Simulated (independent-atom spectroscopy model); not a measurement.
## Microprobe k-ratios of HfFe₂

Material: HfFe₂, density 11.149 g/cm³ (from a DFT-relaxed cell). k-ratios are calculated against notional pure-element standards by Monte Carlo with 8000 tracks; absorption is included, secondary fluorescence is not, and H to Be give no line.

Beam 15 keV at normal incidence, take-off angle 40°.

```tsv
line	mass share (%)	k-ratio	k / mass fraction	escaping fraction	mean depth (nm)
Hf Lα	61.5	0.540	0.88	0.96	97
Fe Kα	38.5	0.433	1.12	0.96	120
```

Run: 0.41 s of CPU time on 1 thread of Intel(R) Xeon(R) Processor @ 2.60GHz (shared host), peak memory 0.87 GiB. The time includes the standards where they had not yet been cached.
